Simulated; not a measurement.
Energy landscape near a Zr$_{2}$AlSi structure

These are results of DFT PBEsol, scalar-relativistic, plane waves, PAW, not measurements.

Cutoff 420 eV; k points 12×12×12 on the computed 4-atom cell (Γ-centred); Gaussian smearing, width 0.10 eV; no spin polarisation.

Reference cell:

```xyz
4
Lattice="3.8495 0.0000 0.0000 0.0000 1.9272 5.0905 0.0000 -1.9272 5.0905" Properties=species:S:1:pos:R:3 pbc="T T T"
Zr    0.0000    0.0000    1.4602
Zr    1.9247    0.0000    8.7179
Al    0.0000    0.0000    4.2817
Si    1.9247    0.0000    5.9023
```

Each variant moves atoms of this cell by the vectors given, if any (Å), and then applies a symmetric strain (tensor components, Cartesian axes). The reference cell isn't relaxed at this level. Energies are per atom at zero smearing, counted from the lowest variant. Pressure is positive in compression.

1. strain (xx yy zz yz xz xy, %) -1.85 -2.98 -1.11 0.00 -0.07 0.00; moves: Zr1 (0.167, 0.000, -0.051); Zr2 (-0.047, 0.000, 0.078); Al3 (-0.065, 0.000, 0.134); Si4 (-0.056, 0.000, -0.161)
2. strain (xx yy zz yz xz xy, %) -1.31 -6.11 -2.56 0.00 4.00 0.00; moves: Zr1 (0.139, 0.000, 0.205); Zr2 (-0.180, 0.000, -0.266); Al3 (0.214, 0.000, 0.094); Si4 (-0.173, 0.000, -0.033)
3. strain (xx yy zz yz xz xy, %) 1.34 -0.45 0.75 0.00 0.47 0.00; moves: Zr1 (0.018, 0.000, -0.029); Zr2 (0.019, 0.000, 0.167); Al3 (-0.012, 0.000, -0.075); Si4 (-0.026, 0.000, -0.063)
4. strain (xx yy zz yz xz xy, %) -2.44 -3.44 -4.44 0.00 0.00 -0.25; moves: Zr1 (0.000, 0.000, -0.041); Zr2 (0.000, 0.000, -0.314); Al3 (0.000, 0.000, 0.386); Si4 (0.000, 0.000, -0.031)
5. strain (xx yy zz yz xz xy, %) -1.88 -1.61 -3.25 0.00 0.00 0.00; moves: Zr1 (0.000, 0.000, 0.086); Zr2 (0.000, 0.000, 0.237); Al3 (0.000, 0.000, -0.421); Si4 (0.000, 0.000, 0.097)

Task: Order the variants by energy, lowest first.

Result: 3 (0.0 meV/atom), 1 (117.3 meV/atom), 5 (377.5 meV/atom), 4 (427.3 meV/atom), 2 (484.3 meV/atom).

Task: Order them by pressure, highest first.

Result: 2 (21.41 GPa), 4 (19.99 GPa), 5 (11.99 GPa), 1 (9.25 GPa), 3 (-3.55 GPa).

Time and hardware: 5 timed runs behind this (PBEsol single point; inputs of 4 atoms) took 67 s to 2.4 min of wall time each (median 1.8 min), on one thread (processor not recorded). The program was a development build.
